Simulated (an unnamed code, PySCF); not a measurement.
## What different calculations give for AgI (SMILES [Ag][I])

**Molecular properties.** Dipole moment: 6.86 D (HF/def2-TZVPD, PySCF) [1]. Dipole moment: 5.74 D (M06-2X/def2-TZVPD, PySCF) [2]. Dipole moment: 4.25 D (PBE/def2-TZVPD, PySCF) [1]. Dipole moment: 4.31 D (PBE/def2-TZVPD, PySCF) [2]. Highest occupied level: -6.64 eV (B3LYP/def2-TZVPD, PySCF) [2]. Highest occupied level: -8.90 eV (HF/def2-TZVPD, PySCF) [1]. Highest occupied level: -7.81 eV (M06-2X/def2-TZVPD, PySCF) [2]. Highest occupied level: -5.85 eV (PBE/def2-TZVPD, PySCF) [2]. Highest occupied level: -5.86 eV (PBE/def2-TZVPD, PySCF) [1]. Mean static polarisability: 69.6 bohr³ (B3LYP/def2-TZVPD, PySCF) [2]. Mean static polarisability: 59.7 bohr³ (HF/def2-TZVPD, PySCF) [1]. Mean static polarisability: 64.8 bohr³ (M06-2X/def2-TZVPD, PySCF) [2]. Mean static polarisability: 70.9 bohr³ (PBE/def2-TZVPD, PySCF) [1]. Mean static polarisability: 71.4 bohr³ (PBE/def2-TZVPD, PySCF) [2]. Mean static polarisability: 67.1 bohr³ (PBE0/def2-TZVPD, PySCF) [1]. Orbital gap: 3.12 eV (B3LYP/def2-TZVPD, PySCF) [2]. Orbital gap: 5.29 eV (M06-2X/def2-TZVPD, PySCF) [2]. Orbital gap: 1.87 eV (PBE/def2-TZVPD, PySCF) [2]. Orbital gap: 3.69 eV (PBE0/def2-TZVPD, PySCF) [1]. Atomisation energy: 62.0 kcal/mol (CCSD(T)/CBS(def2-TZVPP,def2-QZVPP) + [CCSDT(Q) - CCSD(T)]/def2-TZVPP, the unnamed code) [3]. Atomisation energy De: 61.6 kcal/mol (CCSD(T)/CBS(def2-TZVPPD,def2-QZVPPD), the unnamed code) [4]. Vertical ionisation energy (to the doublet): 9.02 eV (CCSD(T)/CBS(def2-TZVPPD,def2-QZVPPD), the unnamed code) [4].

[1] gas phase, geometry PBE0-D3(BJ)/def2-TZVP. [2] gas phase, geometry B3LYP-D3(BJ)/def2-TZVP. [3] electronic, to ground-state atoms. No spin-orbit coupling. [4] geometry B3LYP-D3(BJ)/def2-TZVP (unnamed code). Frozen core, no spin-orbit coupling.

Each value carries the errors of the level beside it; levels differ from row to row.
